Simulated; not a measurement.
**Computed properties of GaSb**

GaSb (NiAs type, P6_3/mmc), a = b = 3.965 Å, c = 6.998 Å, α = β = 90.00°, γ = 120.00°.

Space group P6_3/mmc (No. 194), NiAs type; conventional cell a = b = 3.965 Å, c = 6.998 Å, α = β = 90.00°, γ = 120.00°.

Method: r²SCAN (plane waves, PAW). Structure relaxed to zero pressure with the same functional. Other levels are named where they apply.

### Cell and energy

| Property | Value |
|---|---|
| Volume per atom | 23.82 Å³ |
| Density | 6.68 g/cm³ |
| Formation energy from the elements (no fitted shifts) | 0.090 eV/atom |

### Electronic structure

| Quantity | Result |
|---|---|
| Electronic character | metallic (no gap) |
| Density of states at the Fermi level | 0.52 states/eV per atom (mean over ±0.08 eV) |
| Gap with spin–orbit coupling | none (metallic) |

### Mechanics

| Item | Value |
|---|---|
| Bulk modulus (Birch–Murnaghan fit) | 59.5 GPa |
| Pressure derivative B′ | 4.7 |

### Charges

| Item | Result |
|---|---|
| Bader charges | Ga +0.27, Sb -0.27 e |

The start of the workflow was typed in or built on a structure type; neither database checked (COD, Materials Project) lists it. It is not the phase usual at ambient conditions (space group No. 216). The cell was relaxed with r²SCAN under the symmetry of its start; its stability against distortions is not shown here. The references are the lowest solids computed at this level, not always the standard phases. Scalar-relativistic: spin–orbit coupling is off unless named, which matters more the heavier the elements.

Potentials: the later of the program's two PAW sets.
